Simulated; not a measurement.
A starting guess for SnO:

```yaml
crystal:
  lattice:
    - [1.65948, 0.95810, 2.84020]
    - [-1.65948, 0.95810, 2.84020]
    - [0.00000, -1.91621, 2.84020]
  atoms:
    - { symbol: Sn, position: [0.23760, 0.23760, 0.23760] }
    - { symbol: O, position: [0.76240, 0.76240, 0.76240] }
```

Task: What pressure and largest force component does DFT-PBE with PAW potentials find here?

Result: 33.2 GPa and 0.10 eV/Å.

Task: Cell and atoms are relaxed under the start's symmetry. What changes?

Result: The volume grows by 54.3 % and the energy changes by -409 meV/atom; space group R3m. Structure at the end of this relaxation, on a 9×9×9 k-mesh:
```yaml
crystal:
  lattice:
    - [1.68992, 0.97567, 4.22665]
    - [-1.68992, 0.97567, 4.22665]
    - [0.00000, -1.95135, 4.22665]
  atoms:
    - { symbol: Sn, position: [0.20745, 0.20745, 0.20745] }
    - { symbol: O, position: [0.79255, 0.79255, 0.79255] }
```

The cell is a constructed one: a structure type filled with these elements; neither database checked (COD, Materials Project) lists it. It is not the phase usual at ambient conditions (space group No. 129). Symmetry was held in the PBE relaxation; its stability against distortions is not shown here. Scalar-relativistic: spin–orbit coupling is off unless named, which matters more the heavier the elements.

Potentials: the later of the program's two PAW sets.
